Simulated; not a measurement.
With r²SCAN+D4 in a plane-wave PAW code, SnSeS in the trigonal phase (P3m1; Sn on 1b, Se on 1a, S on 1c) relaxes to a = 3.746 Å, c = 6.145 Å. Sn has 6 nearest neighbours from 2.60 Å (octahedral); Se has 3 nearest neighbours from 2.68 Å (trigonal pyramidal); S has 3 nearest neighbours from 2.60 Å (trigonal pyramidal). Against the elements it lies at -0.46 eV/atom, with no fitted shifts.

It is gapped at this level: 1.24 eV (indirect). HSE06 on the same cell gives 1.64 eV. Gap from r²SCAN+D4 with spin–orbit coupling: 1.12 eV. Electrons at the band edge weigh 0.22, 0.59, 0.68 mₑ (principal values). The hole mass is 0.28, 1.4, 11 mₑ (principal values).

An equation-of-state fit gives a bulk modulus of 22.1 GPa. The relaxed-ion elastic constants in GPa are C11 = 120, C12 = 32.3, C13 = 10.2, C14 = -0.6, C33 = 25.2, C44 = 8.1. The elastic constants imply a Debye temperature near 224 K. Without the LO–TO term the highest mode at Γ lies at 318 cm⁻¹. Bader charges are Sn +1.53, Se -0.69, S -0.85 e.

The first step of the workflow began from a Materials Project structure, measured or hypothetical; the Crystallography Open Database copy checked does not list it. With Se and S taken as one species the cell has the higher symmetry P-3m1, so it may be an ordered model of a mixed-site phase. Its standing as an ambient phase is unchecked. The cell was relaxed with r²SCAN+D4 under the symmetry of its start; its stability against distortions is not shown here. The references are the lowest solids computed at this level, not always the standard phases. Spin–orbit coupling is left out wherever it is not named.

Potentials: the later of the program's two PAW sets.
